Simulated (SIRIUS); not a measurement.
Worked example: self-consistent single point of TiO2 (P1, 6 atoms in the cell; from Materials Project mp-2657, changed as shown) in SIRIUS.

Level of theory: LDA (PW92), PseudoDojo 0.4 standard norm-conserving LDA (tails mended) pseudopotentials (plane waves; SIRIUS).

The change in words: atoms moved at random. Reference geometry (P4_2/mnm):
```
CELL_PARAMETERS angstrom
      4.71162     0.00000     0.00000
      0.00000     4.71162     0.00000
      0.00000     0.00000     3.03112
ATOMIC_POSITIONS crystal
  Ti 0.50000 0.50000 0.00000
  Ti 0.00000 0.00000 0.50000
  O  0.69568 0.69568 0.50000
  O  0.30432 0.30432 0.50000
  O  0.80432 0.19568 0.00000
  O  0.19568 0.80432 0.00000
```

Reference input (self-consistent single point, DFT, LDA (PW92), plane waves, PseudoDojo 0.4 standard norm-conserving LDA (tails mended) pseudopotentials): parameters.ngridk = 4 4 6; parameters.xc_functionals = [XC_LDA_X, XC_LDA_C_PW]; parameters.gk_cutoff = 9.165 1/bohr; parameters.pw_cutoff = 18.331 1/bohr; parameters.smearing = fermi_dirac; parameters.smearing_width = 0.000367493 Ha; potentials = PseudoDojo 0.4 standard norm-conserving LDA (tails mended) pseudopotentials; parameters.electronic_structure_method = pseudopotential; parameters.num_bands = 29; parameters.num_mag_dims = 0; parameters.num_dft_iter = 100; parameters.energy_tol = 1e-07 Ha. This run's input differs from it in these lines:

```diff
@@ -45,10 +45,10 @@
       "Ti": [
-        [0.5, 0.5, 0.0],
-        [0.0, 0.0, 0.5]
+        [0.484035, 0.488175, 0.010196],
+        [0.010941, 0.004967, 0.501313]
       ],
       "O": [
-        [0.69568, 0.69568, 0.5],
-        [0.30432, 0.30432, 0.5],
-        [0.80432, 0.19568, 0.0],
-        [0.19568, 0.80432, 0.0]
+        [0.692261, 0.69614, 0.49486],
+        [0.300593, 0.310978, 0.510573],
+        [0.806902, 0.185436, -0.026674],
+        [0.205268, 0.814304, 0.009732]
       ]
```

Output (repeated stretches shortened):

```
[find] density tolerance         : 1e-06
[find] total energy tolerance    : 1e-07
[find] iter_solver_tol (initial) : 0.01
[find] iter_solver_tol (target)  : 1e-13
[find] num_dft_iter              : 100
Charges and magnetic moments
--------------------------------------------------------------------------------
total charge          : 48.000000
[find] | SCF iteration   0 out of 100|
[diagonalize] iterative solver tolerance (occupied, empty): 0.01 0.01
[diagonalize] average number of iterations: 1
[find] Charges and magnetic moments
[find] total charge          : 48.000000
[find] Energy
[find] smearing (-TS)                 :       0.00000000
   [... lines left out ...]

[find] Charges and magnetic moments
[find] total charge          : 48.000000
[find] Energy
[find] smearing (-TS)                 :       0.00000000
[find] Total energy                   :    -185.07214286 (Ha),    -370.14428572 (Ry)
[find] Free energy (E-TS)             :    -185.07214286 (Ha),    -370.14428572 (Ry)
[find] band gap (eV)                  :       1.53654735
[find] Efermi                         :       0.30911059
[find] iteration : 32, RMS (target) : 3.3538e-07 (1.0000e-06) , energy difference (target) : -2.6006e-11 (1.0000e-07)
[find] bands are converged : true
[find] iterative solver converged : false
[find] converged after 33 SCF iterations!
[find] Charges and magnetic moments
[find] total charge          : 48.000000
[find] Energy
[find] smearing (-TS)                 :       0.00000000
[find] Total energy                   :    -185.07214286 (Ha),    -370.14428572 (Ry)
[find] Free energy (E-TS)             :    -185.07214286 (Ha),    -370.14428572 (Ry)
[find] band gap (eV)                  :       1.53654735
[find] Efermi                         :       0.30911059
[ground_state] === stress tensor components [kbar] ===
[ground_state] === stress_total ===
[ground_state]   197.845936   -2.455823    6.806857
[ground_state]    -2.455823  189.542033   -4.199848
[ground_state]     6.806857   -4.199848  253.054888
[ground_state] ==== total Forces in Ha/bohr =====
[ground_state] atom:    0, force:       0.0309473      0.0289509      0.0035279
[ground_state] atom:    1, force:      -0.0242913     -0.0156283      0.0032221
[ground_state] atom:    2, force:      -0.0052273     -0.0138012     -0.0021862
[ground_state] atom:    3, force:       0.0017773     -0.0001049     -0.0068269
[ground_state] atom:    4, force:       0.0016687      0.0035274      0.0099168
[ground_state] atom:    5, force:      -0.0048736     -0.0029453     -0.0076535
```

The run converged in 33 iterations. SIRIUS prints the stress tensor with tension positive. Against the reference run the free energy rises by 28.3 meV/atom, the pressure goes from -23.04 to -21.35 GPa, the largest force goes from 0.440 to 2.187 eV/Å and the gap on the mesh goes from 1.631 to 1.537 eV.

Forces above 1 eV/Å remain at this geometry. The structure comes from a collection of computed structures, made at another level of theory; the collection holds predicted forms beside known ones. Its lattice was then scaled. At this pressure the cell is far from its equilibrium volume at this level.

Cost on one core: about 8 core-minutes (a rough figure).

The gap that the log prints is read on the run's mesh, which can miss the band edges or a crossing.

“Tails mended”: in these copies of the files the far tail of each local potential was reset to the Coulomb form.
